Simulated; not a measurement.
# BPd₂ and its competing phases

Theory: DFT PBE, scalar-relativistic, plane waves, PAW. All cells share a 420 eV cutoff and Γ-centred k meshes spaced at most about 0.3 Å⁻¹ (about 0.25 or finer for metals, 2π included). No spin polarisation.

Formation energies are uncorrected and refer to the elements' standard structures at the same level.

These are static total energies at zero pressure.

The competitors are the elements and 6 reference phases of this chemical system (from databases or known types: B2Pd5, B3Pd16, BPd2, BPd3, BPd5, BPd6), relaxed at the same level; other known phases may be missing.

The candidate was reached from: Fe2Si type (P4/mmm).

```
CELL_PARAMETERS angstrom
2.76327 0.00000 0.00000
0.00000 2.76327 0.00000
0.00000 0.00000 9.59552
ATOMIC_POSITIONS crystal
B 0.50000 0.50000 0.33381
B 0.50000 0.50000 0.66619
Pd 0.00000 0.00000 0.77941
Pd 0.00000 0.00000 0.22059
Pd 0.00000 0.00000 0.50000
Pd 0.50000 0.50000 0.00000
```

Q: Is it stable, and against what?

A: Not the lowest form: another structure of the same formula lies lower. Its formation energy is 0.133 eV/atom. The lowest competing phase at this composition is this:

```json
{"phase": "BPd2", "space group": "Pnnm (No. 58)", "source": "COD", "share of atoms": "1.0000", "ΔE_f (eV/atom)": "-0.275"}
```

The candidate lies 0.41 eV/atom above this phase. The candidate matches no cell in the subsets of the Crystallography Open Database and the Materials Project at hand. The margin is far too high for a likely synthesis.
